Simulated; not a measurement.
Input file for the program:

Input:
```yaml
crystal:
  lattice:
    - [3.1525331177, 0.0, 0.0]
    - [-1.5762665588, 2.7301737662, 0.0]
    - [0.0, 0.0, 5.0423484373]
  atoms:
    - { symbol: Mg, position: [0.3333333333, 0.6666666667, 0.75] }
    - { symbol: Mg, position: [0.6666666667, 0.3333333333, 0.25] }
kpoints:
  mp_grid: { grid: [15, 15, 8] }
basis: { xc_grid: 2 }
hamiltonian:
  xc: pbe
  dispersion: d3bj
  pseudopotentials: { kind: paw }
scf:
  occupations: { method: gaussian, width: 0.1 }
relax:
  f_tol: 0.01
  max_steps: 60
  cell: { stress_tol: 0.008 }
output: { eigenvalues: true }
```

Output (shortened):

```
Pseudopotential: Mg, paw, valence charge 10
Functional definition: PBE
Crystal: 2 atoms, lattice volume = 43.399 Å³
Basis set: ecut = 420 eV, 845 PW (Γ), exchange–correlation on 48×48×72 points (8 copies of the dense FFT grid, shifted against one another)
Bands: 14, of which v1, the nominal top of the filled ones, is band 10 counted from 1 (9 counted from 0)
Symmetry: 24 space group operations
Space group: P63/mmc (ITA 194), of the structure as read, at distance tolerance 3.5e-5 Å
k-points: 135 of 1800
SCF iter   1: F=—  HF=-3848.191078 eV  |F-HF|=—  |Δ(HF+E_count)|=         —  Δρ=1.04e-3  dr2=5.52e-4  ethr=1.77e-3  ⟨swp⟩=5.0  Hψ=9466  notcnv=0
preconditioner: auto → none
SCF iter   2: F=—  HF=-3848.190757 eV  |F-HF|=—  |Δ(HF+E_count)|=   3.21e-4  Δρ=6.84e-4  dr2=2.45e-4  ethr=2.76e-6  ⟨swp⟩=2.9  Hψ=4164  notcnv=0
SCF iter   3: F=—  HF=-3848.190766 eV  |F-HF|=—  |Δ(HF+E_count)|=   8.97e-6  Δρ=2.71e-4  dr2=1.83e-5  ethr=1.22e-6  ⟨swp⟩=2.0  Hψ=2922  notcnv=0
SCF iter   4: F=—  HF=-3848.190737 eV  |F-HF|=—  |Δ(HF+E_count)|=   2.87e-5  Δρ=1.05e-4  dr2=3.16e-6  ethr=9.17e-8  ⟨swp⟩=2.1  Hψ=3054  notcnv=0
iter 5 did not close the SCF: its close was put off for the readings that it lacked (scf_convergence_deferred on its scf_iter line)
SCF iter   5: F=-3848.190735 eV  HF=-3848.190735 eV  |F-HF|=2.50e-8  |Δ(HF+E_count)|=   1.80e-6  Δρ=1.31e-5  dr2=4.25e-8  ethr=1.58e-8  ⟨swp⟩=2.0  Hψ=2698  notcnv=0
SCF iter   6: F=-3848.190735 eV  HF=-3848.190735 eV  |F-HF|=1.60e-9  |Δ(HF+E_count)|=   1.43e-8  Δρ=2.82e-6  dr2=2.27e-9  ethr=2.13e-10  ⟨swp⟩=2.1  Hψ=6810  notcnv=0
SCF 1 converged in 6 iterations: F = -3848.190735 eV  dr2 = 2.27e-9
relax step   1: F+E_penalty+E_count = -3848.19073522 eV  Δ(F+E_penalty+E_count) = +0.000e0 eV  max|allowed force component| = 9.252e-18 eV/Å  Δτ_max = 0.0000 Å  P = +0.009 GPa  Ω = 43.399 Å³  (6 SCF iters, dr2 threshold 1.00e-7 eV, accepted)
Crystal: 2 atoms, lattice volume = 43.407 Å³
iter 1 solved again at ethr=7.42e-10 eV; its pass at ethr=3.10e-3 eV (dr2=1.48e-7 eV) is discarded
SCF iter   1: F=—  HF=-3848.190763 eV  |F-HF|=—  |Δ(HF+E_count)|=         —  Δρ=1.66e-5  dr2=1.68e-7  ethr=7.42e-10  ⟨swp⟩=3.4  Hψ=14066  notcnv=0
preconditioner: auto → none
SCF iter   2: F=—  HF=-3848.190746 eV  |F-HF|=—  |Δ(HF+E_count)|=   1.71e-5  Δρ=7.17e-6  dr2=3.12e-8  ethr=7.42e-10  ⟨swp⟩=2.1  Hψ=2221  notcnv=0
SCF iter   3: F=-3848.190746 eV  HF=-3848.190746 eV  |F-HF|=3.05e-11  |Δ(HF+E_count)|=   9.11e-9  Δρ=5.00e-7  dr2=3.98e-11  ethr=5.58e-11  ⟨swp⟩=4.1  Hψ=5591  notcnv=0
SCF 2 converged in 3 iterations: F = -3848.190746 eV  dr2 = 3.98e-11
relax step   2: F+E_penalty+E_count = -3848.19074563 eV  Δ(F+E_penalty+E_count) = -1.041e-5 eV  max|allowed force component| = 2.776e-17 eV/Å  Δτ_max = 0.0000 Å  P = +0.002 GPa  Ω = 43.407 Å³  energy of the carried Pulay correction = -1.275e-7 eV  (3 SCF …
Crystal: 2 atoms, lattice volume = 43.406 Å³
iter 1 solved again at ethr=3.39e-10 eV; its pass at ethr=3.10e-3 eV (dr2=6.77e-8 eV) is discarded
SCF iter   1: F=—  HF=-3848.190765 eV  |F-HF|=—  |Δ(HF+E_count)|=         —  Δρ=1.14e-5  dr2=7.72e-8  ethr=3.39e-10  ⟨swp⟩=3.5  Hψ=14281  notcnv=0
preconditioner: auto → none
SCF iter   2: F=—  HF=-3848.190748 eV  |F-HF|=—  |Δ(HF+E_count)|=   1.69e-5  Δρ=4.85e-6  dr2=1.40e-8  ethr=3.39e-10  ⟨swp⟩=2.3  Hψ=2971  notcnv=0
SCF iter   3: F=-3848.190748 eV  HF=-3848.190748 eV  |F-HF|=7.28e-12  |Δ(HF+E_count)|=   3.93e-9  Δρ=3.68e-7  dr2=2.06e-11  ethr=8.37e-12  ⟨swp⟩=3.8  Hψ=7207  notcnv=0
SCF 3 converged in 3 iterations: F = -3848.190748 eV  dr2 = 2.06e-11
relax step   3: F+E_penalty+E_count = -3848.19074783 eV  Δ(F+E_penalty+E_count) = -2.199e-6 eV  max|allowed force component| = 3.932e-17 eV/Å  Δτ_max = 0.0000 Å  P = +0.002 GPa  Ω = 43.406 Å³  energy of the carried Pulay correction = -8.783e-8 eV  (3 SCF …
Crystal: 2 atoms, lattice volume = 43.406 Å³
iter 1 solved again at ethr=2.68e-8 eV; its pass at ethr=3.10e-3 eV (dr2=5.36e-6 eV) is discarded
SCF iter   1: F=—  HF=-3848.190765 eV  |F-HF|=—  |Δ(HF+E_count)|=         —  Δρ=1.37e-6  dr2=1.72e-10  ethr=2.68e-8  ⟨swp⟩=3.4  Hψ=14734  notcnv=0
preconditioner: auto → none
SCF iter   2: F=—  HF=-3848.190748 eV  |F-HF|=—  |Δ(HF+E_count)|=   1.65e-5  Δρ=3.25e-7  dr2=1.51e-11  ethr=8.61e-13 (applied; sched 1.00e-12)  ⟨swp⟩=3.2  Hψ=4456  notcnv=0
SCF iter   3: F=—  HF=-3848.190748 eV  |F-HF|=—  |Δ(HF+E_count)|=  1.09e-11  Δρ=1.77e-7  dr2=4.28e-12  ethr=7.55e-14 (applied; sched 1.00e-12)  ⟨swp⟩=2.7  Hψ=3595  notcnv=0
SCF iter   4: F=-3848.190748 eV  HF=-3848.190748 eV  |F-HF|=4.55e-13  |Δ(HF+E_count)|=  1.32e-11  Δρ=2.18e-8  dr2=5.10e-14  ethr=1.00e-12  ⟨swp⟩=3.0  Hψ=7362  notcnv=0
SCF 4 converged in 4 iterations: F = -3848.190748 eV  dr2 = 5.10e-14
relax step   4: F+E_penalty+E_count = -3848.19074805 eV  Δ(F+E_penalty+E_count) = -2.224e-7 eV  max|allowed force component| = 3.238e-17 eV/Å  Δτ_max = 0.0000 Å  P = +0.002 GPa  Ω = 43.406 Å³  stress off target by 2.68e-3 GPa  SCF on the basis re-selected at …
basis re-selected at this cell: Δ(F+E_penalty+E_count) = -2.224e-7 eV, ΔP =  0.000 GPa vs the last step
the relaxation is at rest under the 24 symmetry operations that the run kept from its start: a minimum is not shown …
SCF converged after 4 iterations
Stability not checked: this state was not tested for a lower state beside it, because too few of the mixer's solves of this state at the end of the SCF gave a …
Free energy (F): -3848.190748 eV
Harris-Foulkes:  -3848.190748 eV  (|F-HF|=4.55e-13)
Internal energy: -3848.186160 eV  (E = F + TS)
E sigma→0 (E₀):  -3848.188454 eV
Entropy (-TS):   -0.004589 eV (-2.294 meV/atom)
Fermi energy:    6.122927 eV
--- Per-component energies (eV) ---
  E_band       = -704.532600
  E_kinetic    = 150.423808
  E_local      = -3196.396664  (includes V_loc(G=0)·N_el)
  E_nonlocal   = 191.350207
  E_hartree    = 1139.921735
  E_xc         = -57.291097
  E_vxc        = -73.928087  (∫ρ·V_xc dr)
  E_paw        = -584.719342  (= ΣΔE_a)
  E_vpaw       = -55.825335  (= ΣTr[D̂ρ^β])
  E_aug_tail   = -0.000006  (compensation charges beyond the density's cutoff)
  E_ewald      = -1490.874944
  E_disp       = -0.599856  (pairwise vdW)
  E_smearing   = -0.004589  (= −TS)
  E_closure    = 0.000000  (closes the sum)
  Σ components = -3848.190748   (vs F -3848.190748, Δ=0.00e0)
  [band-id]    e_kinetic+e_local+e_nonlocal+2·e_hartree+e_vxc+e_vpaw+e_augmentation_tail = -704.532607   (vs E_band -704.532600, Δ=-7.63e-6)
--- Forces (eV/Å), atoms counted from 1 ---
  atom   1  Mg     0.00000000     0.00000000     0.00000000
  atom   2  Mg     0.00000000     0.00000000     0.00000000
  max |Σ_I F_I| component: 1.39e-17 eV/Å
--- Stress (GPa, compression-positive) ---
        0.002675       0.000000       0.000000
        0.000000       0.002675       0.000000
        0.000000       0.000000       0.001355
  P = ⅓ Tr σ = 0.0022 GPa (0.022 kbar)
--- Band table (eV; the first three rows and the last of 135) ---
  k-point 0: bands = ["-69.7942", "-69.7900", "-36.5691", "-36.5333", "-36.5333", "-36.5270", "-36.5268", "-36.5268", "-1.0522", "4.4283", "5.0126", "17.2378", "17.2378", "17.4430"]
  k-point 1: bands = ["-69.7940", "-69.7902", "-36.5675", "-36.5330", "-36.5330", "-36.5287", "-36.5270", "-36.5270", "-0.9593", "3.3688", "6.2298", "17.3085", "17.3085", "17.5008"]
  k-point 2: bands = ["-69.7936", "-69.7906", "-36.5630", "-36.5332", "-36.5323", "-36.5323", "-36.5277", "-36.5277", "-0.6812", "2.2248", "7.8469", "15.6739", "17.5115", "17.5115"]
  k-point 134: bands = ["-69.7895", "-69.7895", "-36.5595", "-36.5595", "-36.5497", "-36.5497", "-36.5345", "-36.5345", "6.2796", "6.2796", "6.7571", "6.7571", "7.7781", "7.7781"]
--- Relaxed structure (3 steps of the walk, 3 accepted, 1 SCFs on fresh bases) ---
  F+E_penalty+E_count = -3848.19074805 eV   max|allowed force component| = 3.238e-17 eV/Å   (the final SCF, on the basis selected at the relaxed cell)
  cell:  # Å, volume = 43.4062 Å³
    - [3.1510173006252957, -2.8853659843401674e-11, 0.0]
    - [-1.5755086502876599, 2.7288610301202003, 0.0]
    - [0.0, 0.0, 5.048006509395503]
  atoms:
    - { symbol: Mg, position: [0.3333333333333333, 0.6666666666666666, 0.7500000000000001] }
    - { symbol: Mg, position: [0.6666666666666665, 0.3333333333333333, 0.25] }
```

Cost: about 14 core-seconds (a rough figure) on shared cores.

Space group P6_3/mmc (hcp (Mg type)). The cell was relaxed with PBE+D3(BJ) under the symmetry of its start. The pairwise dispersion correction was not fitted to metals.

Potentials: the later of the program's two PAW sets.

The program is a plane-wave DFT code.
